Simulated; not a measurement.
Input:

Input:
```yaml
crystal:
  lattice:
    - [3.0319723978, 0.0, 0.0]
    - [-1.5159861989, 2.6257651201, 0.0]
    - [0.0, 0.0, 5.0798798008]
  atoms:
    - { symbol: Li, position: [0.3333333333, 0.6666666667, 0.25] }
    - { symbol: Li, position: [0.6666666667, 0.3333333333, 0.75] }
kpoints:
  mp_grid: { grid: [15, 15, 8] }
basis: { xc_grid: 2 }
hamiltonian:
  xc: pbesol
  pseudopotentials: { kind: paw }
scf:
  occupations: { method: gaussian, width: 0.1 }
relax:
  f_tol: 0.01
  max_steps: 60
  cell: { stress_tol: 0.008 }
output: { eigenvalues: true }
```

Output (shortened):

```
Pseudopotential: Li, paw, valence charge 3
Functional definition: PBEsol
Crystal: 2 atoms, lattice volume = 40.442 Å³
Basis set: ecut = 420 eV, 761 PW (Γ), exchange–correlation on 48×48×72 points (8 copies of the dense FFT grid, shifted against one another)
Bands: 7, of which v1, the nominal top of the filled ones, is band 3 counted from 1 (2 counted from 0)
Symmetry: 24 space group operations
Space group: P63/mmc (ITA 194), of the structure as read, at distance tolerance 3.4e-5 Å
k-points: 135 of 1800
SCF iter   1: F=—  HF=-406.000026 eV  |F-HF|=—  |Δ(HF+E_count)|=         —  Δρ=1.52e-3  dr2=3.22e-4  ethr=1.77e-3  ⟨swp⟩=4.0  Hψ=6489  notcnv=0
preconditioner: auto → none
SCF iter   2: F=—  HF=-405.998944 eV  |F-HF|=—  |Δ(HF+E_count)|=   1.08e-3  Δρ=6.89e-4  dr2=8.08e-5  ethr=5.37e-6  ⟨swp⟩=2.0  Hψ=2370  notcnv=0
SCF iter   3: F=—  HF=-405.998738 eV  |F-HF|=—  |Δ(HF+E_count)|=   2.07e-4  Δρ=4.41e-5  dr2=9.61e-7  ethr=1.35e-6  ⟨swp⟩=2.0  Hψ=1329  notcnv=0
iter 4 did not close the SCF: its close was put off for the readings that it lacked (scf_convergence_deferred on its scf_iter line)
SCF iter   4: F=-405.998730 eV  HF=-405.998730 eV  |F-HF|=3.50e-9  |Δ(HF+E_count)|=   7.62e-6  Δρ=2.80e-6  dr2=1.03e-9  ethr=1.60e-8  ⟨swp⟩=2.0  Hψ=1339  notcnv=0
iter 5 did not close the SCF: its close was put off for the readings that it lacked (scf_convergence_deferred on its scf_iter line)
SCF iter   5: F=-405.998730 eV  HF=-405.998730 eV  |F-HF|=1.45e-11  |Δ(HF+E_count)|=   2.69e-9  Δρ=1.33e-7  dr2=3.93e-12  ethr=1.71e-11  ⟨swp⟩=2.0  Hψ=1343  notcnv=0
SCF iter   6: F=-405.998730 eV  HF=-405.998730 eV  |F-HF|=1.14e-13  |Δ(HF+E_count)|=  1.50e-11  Δρ=1.32e-9  dr2=3.59e-16  ethr=1.00e-12  ⟨swp⟩=1.3  Hψ=2529  notcnv=0
SCF 1 converged in 6 iterations: F = -405.998730 eV  dr2 = 3.59e-16
relax step   1: F+E_penalty+E_count = -405.99873026 eV  Δ(F+E_penalty+E_count) = +0.000e0 eV  max|allowed force component| = 1.908e-17 eV/Å  Δτ_max = 0.0000 Å  P = -0.015 GPa  Ω = 40.442 Å³  (6 SCF iters, dr2 threshold 1.00e-7 eV, accepted)
Crystal: 2 atoms, lattice volume = 40.414 Å³
Basis set: ecut = 420 eV, 785 PW (Γ), exchange–correlation on 48×48×72 points (8 copies of the dense FFT grid, shifted against one another)
iter 1 solved again at ethr=6.66e-8 eV; its pass at ethr=3.10e-3 eV (dr2=3.99e-6 eV) is discarded
SCF iter   1: F=—  HF=-405.999394 eV  |F-HF|=—  |Δ(HF+E_count)|=         —  Δρ=7.34e-5  dr2=3.09e-6  ethr=6.66e-8  ⟨swp⟩=2.0  Hψ=8610  notcnv=0
preconditioner: auto → none
SCF iter   2: F=—  HF=-405.999388 eV  |F-HF|=—  |Δ(HF+E_count)|=   6.11e-6  Δρ=3.80e-5  dr2=8.29e-7  ethr=5.15e-8  ⟨swp⟩=1.0  Hψ=945  notcnv=0
SCF iter   3: F=-405.999388 eV  HF=-405.999388 eV  |F-HF|=5.36e-11  |Δ(HF+E_count)|=   1.32e-7  Δρ=4.79e-7  dr2=5.75e-11  ethr=3.33e-9  ⟨swp⟩=2.0  Hψ=2716  notcnv=0
SCF 2 converged in 3 iterations: F = -405.999388 eV  dr2 = 5.75e-11
relax step   2: F+E_penalty+E_count = -405.99938848 eV  Δ(F+E_penalty+E_count) = -6.582e-4 eV  max|allowed force component| = 1.735e-17 eV/Å  Δτ_max = 0.0000 Å  P = -0.006 GPa  Ω = 40.414 Å³  energy of the carried Pulay correction = +5.468e-7 eV  (3 SCF …
Crystal: 2 atoms, lattice volume = 40.383 Å³
iter 1 solved again at ethr=1.52e-7 eV; its pass at ethr=3.10e-3 eV (dr2=9.12e-6 eV) is discarded
SCF iter   1: F=—  HF=-405.999766 eV  |F-HF|=—  |Δ(HF+E_count)|=         —  Δρ=1.11e-4  dr2=6.95e-6  ethr=1.52e-7  ⟨swp⟩=2.0  Hψ=8802  notcnv=0
preconditioner: auto → none
SCF iter   2: F=—  HF=-405.999763 eV  |F-HF|=—  |Δ(HF+E_count)|=   3.27e-6  Δρ=5.73e-5  dr2=1.87e-6  ethr=1.16e-7  ⟨swp⟩=1.0  Hψ=945  notcnv=0
SCF iter   3: F=-405.999763 eV  HF=-405.999763 eV  |F-HF|=5.58e-11  |Δ(HF+E_count)|=   3.18e-7  Δρ=5.90e-7  dr2=1.02e-10  ethr=2.22e-9  ⟨swp⟩=2.7  Hψ=2886  notcnv=0
SCF 3 converged in 3 iterations: F = -405.999763 eV  dr2 = 1.02e-10
relax step   3: F+E_penalty+E_count = -405.99976338 eV  Δ(F+E_penalty+E_count) = -3.749e-4 eV  max|allowed force component| = 1.850e-17 eV/Å  Δτ_max = 0.0000 Å  P = +0.006 GPa  Ω = 40.383 Å³  energy of the carried Pulay correction = +1.113e-6 eV  (3 SCF …
Crystal: 2 atoms, lattice volume = 40.383 Å³
iter 1 solved again at ethr=3.76e-10 eV; its pass at ethr=3.10e-3 eV (dr2=2.26e-8 eV) is discarded
SCF iter   1: F=—  HF=-405.999771 eV  |F-HF|=—  |Δ(HF+E_count)|=         —  Δρ=3.59e-5  dr2=1.17e-8  ethr=3.76e-10  ⟨swp⟩=3.3  Hψ=9604  notcnv=0
preconditioner: auto → none
SCF iter   2: F=—  HF=-405.999763 eV  |F-HF|=—  |Δ(HF+E_count)|=   7.89e-6  Δρ=1.80e-5  dr2=2.90e-9  ethr=1.95e-10  ⟨swp⟩=2.0  Hψ=1370  notcnv=0
SCF iter   3: F=—  HF=-405.999762 eV  |F-HF|=—  |Δ(HF+E_count)|=   1.29e-6  Δρ=2.77e-7  dr2=1.33e-11  ethr=4.83e-11  ⟨swp⟩=2.5  Hψ=1284  notcnv=0
SCF iter   4: F=—  HF=-405.999762 eV  |F-HF|=—  |Δ(HF+E_count)|=  8.87e-11  Δρ=1.00e-7  dr2=2.72e-12  ethr=1.00e-12  ⟨swp⟩=4.0  Hψ=2608  notcnv=0
SCF iter   5: F=-405.999762 eV  HF=-405.999762 eV  |F-HF|=1.71e-13  |Δ(HF+E_count)|=  4.21e-12  Δρ=6.10e-9  dr2=6.59e-15  ethr=1.00e-12  ⟨swp⟩=2.3  Hψ=3125  notcnv=0
SCF 4 converged in 5 iterations: F = -405.999762 eV  dr2 = 6.59e-15
relax step   4: F+E_penalty+E_count = -405.99976163 eV  Δ(F+E_penalty+E_count) = +1.753e-6 eV  max|allowed force component| = 1.619e-17 eV/Å  Δτ_max = 0.0000 Å  P = +0.006 GPa  Ω = 40.383 Å³  stress off target by 7.53e-3 GPa  SCF on the basis re-selected at …
basis re-selected at this cell: Δ(F+E_penalty+E_count) = +1.753e-6 eV, ΔP =  0.000 GPa vs the last step
the relaxation is at rest under the 24 symmetry operations that the run kept from its start: a minimum is not shown …
SCF converged after 5 iterations
Stability not checked: this state was not tested for a lower state beside it, because too few of the mixer's solves of this state at the end of the SCF gave a …
Free energy (F): -405.999762 eV
Harris-Foulkes:  -405.999762 eV  (|F-HF|=1.71e-13)
Internal energy: -405.994455 eV  (E = F + TS)
E sigma→0 (E₀):  -405.997108 eV
Entropy (-TS):   -0.005306 eV (-2.653 meV/atom)
Fermi energy:    1.035645 eV
--- Per-component energies (eV) ---
  E_band       = -180.220940
  E_kinetic    = 42.364117
  E_local      = -263.730254  (includes V_loc(G=0)·N_el)
  E_nonlocal   = -66.390578
  E_hartree    = 78.189145
  E_xc         = -19.792494
  E_vxc        = -25.625955  (∫ρ·V_xc dr)
  E_paw        = -39.179689  (= ΣΔE_a)
  E_vpaw       = -23.216576  (= ΣTr[D̂ρ^β])
  E_aug_tail   = 0.000016  (compensation charges beyond the density's cutoff)
  E_ewald      = -137.454718
  E_smearing   = -0.005306  (= −TS)
  E_closure    =  0.000000  (closes the sum)
  Σ components = -405.999762   (vs F -405.999762, Δ=0.00e0)
  [band-id]    e_kinetic+e_local+e_nonlocal+2·e_hartree+e_vxc+e_vpaw+e_augmentation_tail = -180.220940   (vs E_band -180.220940, Δ=-1.13e-7)
--- Forces (eV/Å), atoms counted from 1 ---
  atom   1  Li     0.00000000     0.00000000     0.00000000
  atom   2  Li     0.00000000     0.00000000     0.00000000
  max |Σ_I F_I| component: 1.39e-17 eV/Å
--- Stress (GPa, compression-positive) ---
        0.005904       0.000000       0.000000
        0.000000       0.005904       0.000000
        0.000000       0.000000       0.007526
  P = ⅓ Tr σ = 0.0064 GPa (0.064 kbar)
--- Band table (eV; the first three rows and the last of 135) ---
  k-point 0: bands = ["-44.8973", "-44.8782", "-2.5358", "0.9981", "3.9377", "13.6045", "13.6045"]
  k-point 1: bands = ["-44.8966", "-44.8789", "-2.4663", "0.6228", "4.4804", "13.6731", "13.6731"]
  k-point 2: bands = ["-44.8945", "-44.8810", "-2.2575", "-0.0973", "5.7004", "12.8243", "13.8716"]
  k-point 134: bands = ["-44.8732", "-44.8732", "3.2113", "3.2113", "3.8015", "3.8015", "7.3066"]
--- Relaxed structure (3 steps of the walk, 3 accepted, 1 SCFs on fresh bases) ---
  F+E_penalty+E_count = -405.99976163 eV   max|allowed force component| = 1.619e-17 eV/Å   (the final SCF, on the basis selected at the relaxed cell)
  cell:  # Å, volume = 40.3832 Å³
    - [3.0530238017185654, 0.0, 0.0]
    - [-1.5265119008592827, 2.6439961706468225, 0.0]
    - [0.0, 0.0, 5.0027642538654185]
  atoms:
    - { symbol: Li, position: [0.33333333333333337, 0.6666666666666667, 0.25] }
    - { symbol: Li, position: [0.6666666666666667, 0.33333333333333337, 0.75] }
```

Cost: very roughly 11 core-seconds on shared cores.

Space group P6_3/mmc (hcp (Mg type)). The first step of the workflow began from a Materials Project structure, measured or hypothetical; the Crystallography Open Database files this formula in space group No. 194, but the cells were not matched. It is not the phase usual at ambient conditions (space group No. 229). Symmetry was held in the PBEsol relaxation; whether a distortion lowers the energy is not shown.

Potentials: the later of the program's two PAW sets.

The program is a plane-wave DFT code.
